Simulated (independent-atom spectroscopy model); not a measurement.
Simulated survey. Each area is atoms × Dirac-Hartree-Slater cross section × dipole angular factor (unpolarised light) × TPP-2M mean free path, with flat transmission and tabulated elemental binding energies, so there are no chemical shifts. The TPP-2M gap parameter is set to 0, which shortens the paths if the solid is an insulator. At this photon energy non-dipole terms are ignored and TPP-2M is extrapolated. Listed are full shells bound by more than 14 eV, with kinetic energy above 150 eV and area above 1 % of the strongest (a doublet is listed only if both partners pass the cuts on binding and kinetic energy, and then whole if its stronger partner passes 1 %); Auger lines and the 2s levels of N, O and F are left out, and shallow levels are bands in real solids. Conditions: photon energy 9251.7 eV, 54.7° between source and analyser; density 9.199 g/cm³.

Task: Every element of the compound shows at least one peak. Which elements are present, and in what ratio?

```tsv
binding energy (eV)	relative intensity
50.9	3.5
55.7	2.0
87.1	3.9
335.2	3.8
340.5	2.8
453.8	1.5
460.2	0.82
532.3	21.1
559.9	12.1
560.9	5.6
671.6	19.6
3173.0	100.0
3330.0	56.7
3604.0	72.9
4966.0	44.1
```

In this model the signal per atom, relative to the largest, is 1.00 for the peak at 3173.0, 0.883 for the peak at 4966.0.

Result: TiPd₂. Assignments: 50.9 Pd 4p3/2, 55.7 Pd 4p1/2, 87.1 Pd 4s, 335.2 Pd 3d5/2, 340.5 Pd 3d3/2, 453.8 Ti 2p3/2, 460.2 Ti 2p1/2, 532.3 Pd 3p3/2, 559.9 Pd 3p1/2, 560.9 Ti 2s, 671.6 Pd 3s, 3173.0 Pd 2p3/2, 3330.0 Pd 2p1/2, 3604.0 Pd 2s, 4966.0 Ti 1s. Intensity over signal per atom gives Pd 100.0/1.00 ≈ 100, Ti 44.1/0.883 ≈ 50, in the ratio 2 : 1.
